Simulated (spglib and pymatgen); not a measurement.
Film: HgF2, Fm-3m (No. 225), a = b = c = 5.5564 Å, α = β = γ = 90.00°.

Substrate: SrTiO3, Pm-3m (No. 221), a = b = c = 3.9127 Å, α = β = γ = 90.00°; face (001).

**Question.** How well do low-index faces of HgF2 match SrTiO3 (001)? Give a small common cell within about 3 % in length and 1 % in angle.

**Answer.** One answer among several that fit: lattice matching after Zur and McGill, cells up to 250 Å², about 3 % in length and 1 % in angle, strain as put on the film; geometry alone, chemistry at the interface ignored.

```tsv
film face	film meshes	substrate meshes	area (Å²)	side 1 (Å)	side 2 (Å)	angle (°)	strain 1 (%)	strain 2 (%)
(001)	1	1	15.3	3.91	3.91	90.0	-0.4	-0.4
(110)	5	7	107.2	3.91	27.39	90.0	-0.4	-1.4
(111)	8	7	107.2	3.91	27.39	90.0	-0.4	+0.6
(211)	2	5	76.5	3.91	19.56	90.0	-0.4	+1.6
```

SrTiO3: Structure: Materials Project mp-5229, relaxed with DFT.

Coordinates from mp-8177 of the Materials Project (computed, not measured). Worked out with spglib and pymatgen to 0.01 Å.
